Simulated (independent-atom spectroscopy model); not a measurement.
## Angle-resolved photoemission from 5.8 nm Zr on Si

Simulated: angle-resolved photoelectron peak ratio of a uniform film on a substrate, with effective attenuation lengths from TPP-2M inelastic mean free paths (nominal band gaps) corrected for elastic scattering by the single-scattering albedo, Dirac-Hartree-Slater cross sections, magic-angle geometry in the dipole approximation. Angles are from the surface normal. Film Zr (6.41 g/cm³) on Si (2.33 g/cm³), photon energy 1486.7 eV, peaks Zr 3p3/2 (film) and Si 2s (substrate).

Attenuation lengths: 1.97 nm for the film peak in the film, 2.23 nm for the substrate peak in the film and 2.75 nm in the substrate.

The ratio is R = R∞·[1 − exp(−d/(L_f cos θ))]/exp(−d/(L_s cos θ)), with L_f and L_s the first two lengths and R∞ = 3.261 the ratio of the bulk signals, which holds the third.

```
emission angle (°)  film/substrate ratio
                 0                  41.8
                10                  43.6
                20                  49.8
                30                  63.8
                40                  95.6
                45                   128
                50                   185
```
